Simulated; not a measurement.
An unnamed-code run. Input:

Unnamed-code input:
```yaml
crystal:
  lattice:
    - [9.0175284409, 0.0, 0.0]
    - [-4.5087642204, 7.8094087092, 0.0]
    - [0.0, 0.0, 6.9804387703]
  atoms:
    - { symbol: La, position: [0.6666666667, 0.3333333333, 0.0] }
    - { symbol: La, position: [0.3333333333, 0.6666666667, 0.0] }
    - { symbol: La, position: [0.3333333333, 0.6666666667, 0.5] }
    - { symbol: La, position: [0.6666666667, 0.3333333333, 0.5] }
    - { symbol: La, position: [0.7534930607, 0.7534930607, 0.75] }
    - { symbol: La, position: [0.2465069393, 0.2465069393, 0.25] }
    - { symbol: La, position: [0.0, 0.7534930607, 0.25] }
    - { symbol: La, position: [0.0, 0.2465069393, 0.75] }
    - { symbol: La, position: [0.2465069393, 0.0, 0.75] }
    - { symbol: La, position: [0.7534930607, 0.0, 0.25] }
    - { symbol: Ge, position: [0.3921699132, 0.3921699132, 0.75] }
    - { symbol: Ge, position: [0.6078300868, 0.6078300868, 0.25] }
    - { symbol: Ge, position: [0.0, 0.3921699132, 0.25] }
    - { symbol: Ge, position: [0.0, 0.6078300868, 0.75] }
    - { symbol: Ge, position: [0.6078300868, 0.0, 0.75] }
    - { symbol: Ge, position: [0.3921699132, 0.0, 0.25] }
kpoints:
  mp_grid: { grid: [6, 6, 6] }
hamiltonian:
  xc: r2scan
  pseudopotentials: { kind: paw }
scf:
  occupations: { method: gaussian, width: 0.05 }
relax:
  f_tol: 0.01
  max_steps: 60
  cell: { stress_tol: 0.008 }
output: { eigenvalues: true }
```

Output (shortened):

```
Relaxation: its limit of steps is 60 (relax.max_steps)
Pseudopotentials: kind: paw
Pseudopotential: La, paw, valence charge 11
Pseudopotential: Ge, paw, valence charge 14
Functional definition: r2SCAN
Crystal: 16 atoms, lattice volume = 491.573 Å³
Basis set: ecut = 500 eV, 12529 PW (Γ), exchange–correlation on 288×288×216 points (64 copies of the dense FFT grid, shifted against one another)
Bands: 117, of which v1, the nominal top of the filled ones, is band 97 counted from 1 (96 counted from 0)
Symmetry: 24 space group operations
Space group: P63/mcm (ITA 193), of the structure as read, at distance tolerance 7.9e-5 Å
k-points: 28 of 216
PAW frozen core: La, regenerated for the run's functional
PAW frozen core: Ge, regenerated for the run's functional
Initial wavefunctions: pseudopotential atomic-orbital guess
Eigensolver: davidson
Functional: x = r2scan, c = r2scan; τ floored in thin density (d = 2e-4 eV/Å³)
all-band conjugate gradients solve this SCF's bands
SCF 1 converged in 10 iterations: F = -88477.177024 eV  dr2 = 8.12e-9
relax step   1: F+E_penalty+E_count = -88477.17702387 eV  Δ(F+E_penalty+E_count) = +0.000e0 eV  max|allowed force component| = 1.547e-2 eV/Å  Δτ_max = 0.0000 Å  P = -0.034 GPa  Ω = 491.573 Å³  (10 SCF iters, dr2 threshold 1.00e-7 eV, accepted)
density extrapolation: transplant  |δρ|_rms = 2.778e-2 e/Å³  SAD shift = 1.937e-2 e/Å³
Crystal: 16 atoms, lattice volume = 490.739 Å³
Initial density: handed on by an earlier stage of this run
Initial wavefunctions: those handed on with the density
SCF 2 converged in 8 iterations: F = -88477.177512 eV  dr2 = 5.33e-9
relax step   2: F+E_penalty+E_count = -88477.17751189 eV  Δ(F+E_penalty+E_count) = -4.880e-4 eV  max|allowed force component| = 8.257e-3 eV/Å  Δτ_max = 0.0069 Å  P = +0.050 GPa  Ω = 490.739 Å³  energy of the carried Pulay correction = +1.833e-4 eV  (8 SCF …
density extrapolation: transplant  |δρ|_rms = 2.782e-2 e/Å³  SAD shift = 1.380e-3 e/Å³
Crystal: 16 atoms, lattice volume = 491.157 Å³
SCF 3 converged in 6 iterations: F = -88477.177625 eV  dr2 = 1.50e-8
relax step   3: F+E_penalty+E_count = -88477.17762483 eV  Δ(F+E_penalty+E_count) = -1.129e-4 eV  max|allowed force component| = 3.663e-3 eV/Å  Δτ_max = 0.0012 Å  P = +0.012 GPa  Ω = 491.157 Å³  energy of the carried Pulay correction = +9.145e-5 eV  (6 SCF …
density extrapolation: transplant  |δρ|_rms = 2.780e-2 e/Å³  SAD shift = 6.715e-3 e/Å³
Crystal: 16 atoms, lattice volume = 491.375 Å³
SCF 4 converged in 7 iterations: F = -88477.177655 eV  dr2 = 2.22e-9
relax step   4: F+E_penalty+E_count = -88477.17765468 eV  Δ(F+E_penalty+E_count) = -2.985e-5 eV  max|allowed force component| = 1.600e-3 eV/Å  Δτ_max = 0.0014 Å  P = -0.004 GPa  Ω = 491.375 Å³  energy of the carried Pulay correction = +4.353e-5 eV  (7 SCF …
Crystal: 16 atoms, lattice volume = 491.375 Å³
Initial wavefunctions: pseudopotential atomic-orbital guess (no wavefunctions were taken with the density)
SCF 5 converged in 6 iterations: F = -88477.177603 eV  dr2 = 3.30e-12
relax step   5: F+E_penalty+E_count = -88477.17760332 eV  Δ(F+E_penalty+E_count) = +5.136e-5 eV  max|allowed force component| = 1.596e-3 eV/Å  Δτ_max = 0.0000 Å  P = -0.004 GPa  Ω = 491.375 Å³  stress off target by 6.27e-3 GPa  SCF on the basis re-selected at …
SCF converged after 6 iterations
Stability not checked: this state was not tested for a lower state beside it, because too few of the mixer's solves of this state at the end of the SCF gave a …
Free energy (F): -88477.177603 eV
Harris-Foulkes:  -88477.177603 eV  (|F-HF|=1.46e-11)
Internal energy: -88477.155270 eV  (E = F + TS)
E sigma→0 (E₀):  -88477.166437 eV
Entropy (-TS):   -0.022334 eV (-1.396 meV/atom)
Fermi energy:    10.768449 eV
--- Per-component energies (eV) ---
  E_band       = -1236.096599
  E_kinetic    = 2580.753347
  E_local      = -18831.239502  (includes V_loc(G=0)·N_el)
  E_nonlocal   = 3452.600848
  E_hartree    = 8019.980441
  E_xc         = -1734.862269
  E_vxc        = -2007.101728  (∫ρ·V_xc dr)
  E_paw        = -66576.221061  (= ΣΔE_a)
  E_vpaw       = -2574.512262  (= ΣTr[D̂ρ^β])
  E_aug_tail   = 0.000096  (compensation charges beyond the density's cutoff)
  E_vtau       = 103.441788  (kinetic-family band-sum trace: ∫τ·v_τ [+ j·A + Jᵃ·Aᵃ] dr)
  E_ewald      = -15382.337699
  E_core_change = -5.829471  (= ΣΔE_core)
  E_smearing   = -0.022334  (= −TS)
  E_closure    = 0.000000  (closes the sum)
  Σ components = -88477.177603   (vs F -88477.177603, Δ=0.00e0)
--- Forces (eV/Å), atoms counted from 1 ---
  atom   1  La     0.00000000     0.00000000     0.00000000
  atom   2  La     0.00000000     0.00000000     0.00000000
  atom   3  La     0.00000000     0.00000000     0.00000000
  atom   4  La     0.00000000     0.00000000     0.00000000
  atom   5  La     0.00039900     0.00069109     0.00000000
  atom   6  La    -0.00039900    -0.00069109     0.00000000
  atom   7  La    -0.00039900     0.00069109     0.00000000
  atom   8  La     0.00039900    -0.00069109     0.00000000
  atom   9  La    -0.00079800     0.00000000     0.00000000
  atom  10  La     0.00079800     0.00000000     0.00000000
  atom  11  Ge     0.00079789     0.00138198     0.00000000
  atom  12  Ge    -0.00079789    -0.00138198     0.00000000
  atom  13  Ge    -0.00079789     0.00138198     0.00000000
  atom  14  Ge     0.00079789    -0.00138198     0.00000000
  atom  15  Ge    -0.00159577     0.00000000     0.00000000
  atom  16  Ge     0.00159577     0.00000000     0.00000000
  max |Σ_I F_I| component: 8.89e-18 eV/Å
--- Stress (GPa, compression-positive) ---
       -0.006270       0.000000       0.000000
        0.000000      -0.006270       0.000000
        0.000000       0.000000       0.000731
  P = ⅓ Tr σ = -0.0039 GPa (-0.039 kbar)
  The stress holds the Pulay correction. Without it, at fixed plane waves, as pw.x and ABINIT print it: P = -0.0391 GPa
  The stress includes an estimate of the error left by incomplete SCF convergence (largest component  0.0000 GPa …
--- Band table (eV; the first three rows and the last of 28) ---
  k-point 0: bands = ["-23.3824", "-23.3036", "-23.2980", "-23.2897", "-23.2897", "-23.2691", "-23.2691", "-23.2634", "-23.1558", "-23.1545", "-13.3114", "-13.3114", "-13.3110", "-13.3110", "-13.3099", "-13.3086", "-13.3009", "-13.3009", "-13.3008", …
  k-point 1: bands = ["-23.3754", "-23.3025", "-23.2939", "-23.2883", "-23.2883", "-23.2705", "-23.2705", "-23.2577", "-23.1647", "-23.1645", "-13.3115", "-13.3115", "-13.3112", "-13.3112", "-13.3099", "-13.3087", "-13.3007", "-13.3007", "-13.3006", …
  k-point 2: bands = ["-23.3574", "-23.3155", "-23.2846", "-23.2846", "-23.2743", "-23.2743", "-23.2670", "-23.2411", "-23.1925", "-23.1871", "-13.3116", "-13.3116", "-13.3114", "-13.3114", "-13.3098", "-13.3092", "-13.3003", "-13.3003", "-13.2999", …
  k-point 27: bands = ["-23.3188", "-23.3188", "-23.2928", "-23.2928", "-23.2928", "-23.2928", "-23.2176", "-23.2176", "-23.2176", "-23.2176", "-13.3112", "-13.3112", "-13.3112", "-13.3112", "-13.3104", "-13.3104", "-13.2995", "-13.2995", "-13.2990", …
  band table: 117 of 117 bands, residual norms ≤ 1.0e-3 eV
--- Relaxed structure (4 steps of the walk, 4 accepted, 1 SCFs on fresh bases) ---
  F+E_penalty+E_count = -88477.17760332 eV   max|allowed force component| = 1.596e-3 eV/Å   (the final SCF, on the basis selected at the relaxed cell)
to start a new deck from the relaxed geometry:
  cell:  # Å, volume = 491.3750 Å³
    - [9.01002145169027, -2.884338413891714e-11, 0.0]
    - [-4.5050107258201555, 7.802907465820943, 0.0]
    - [0.0, 0.0, 6.989253462305461]
  atoms:
    - { symbol: La, position: [0.6666666666666665, 0.33333333333333326, 0.0] }
    - { symbol: La, position: [0.3333333333333333, 0.6666666666666666, 0.0] }
    - { symbol: La, position: [0.3333333333333333, 0.6666666666666666, 0.49999999999999994] }
    - { symbol: La, position: [0.6666666666666665, 0.33333333333333326, 0.49999999999999994] }
    - { symbol: La, position: [0.7541754377948093, 0.7541754377948091, 0.7499999999999999] }
    - { symbol: La, position: [0.24582456220519072, 0.24582456220519064, 0.24999999999999997] }
    - { symbol: La, position: [-5.551204155582714e-17, 0.7541754377948091, 0.24999999999999997] }
    - { symbol: La, position: [1.387511683410653e-17, 0.24582456220519072, 0.7499999999999999] }
    - { symbol: La, position: [0.2458245622051907, 0.0, 0.7499999999999999] }
    - { symbol: La, position: [0.7541754377948091, 0.0, 0.24999999999999997] }
    - { symbol: Ge, position: [0.39280890410333746, 0.39280890410333746, 0.7499999999999999] }
    - { symbol: Ge, position: [0.6071910958966624, 0.6071910958966624, 0.24999999999999997] }
    - { symbol: Ge, position: [0.0, 0.3928089041033374, 0.24999999999999997] }
    - { symbol: Ge, position: [0.0, 0.6071910958966624, 0.7499999999999999] }
    - { symbol: Ge, position: [0.6071910958966624, 0.0, 0.7499999999999999] }
    - { symbol: Ge, position: [0.3928089041033374, 0.0, 0.24999999999999997] }
```

Cost: very roughly 26 core-minutes on shared cores.

Space group P6_3/mcm. The first step of the workflow began from a Materials Project structure, measured or hypothetical; the Crystallography Open Database copy checked does not list it. Its standing as an ambient phase is unchecked. The r²SCAN relaxation kept the symmetry of its start; whether a distortion lowers the energy is not shown. Spin–orbit coupling is left out wherever it is not named.

Potentials: the later of the program's two PAW sets.

The unnamed code is a plane-wave DFT program.
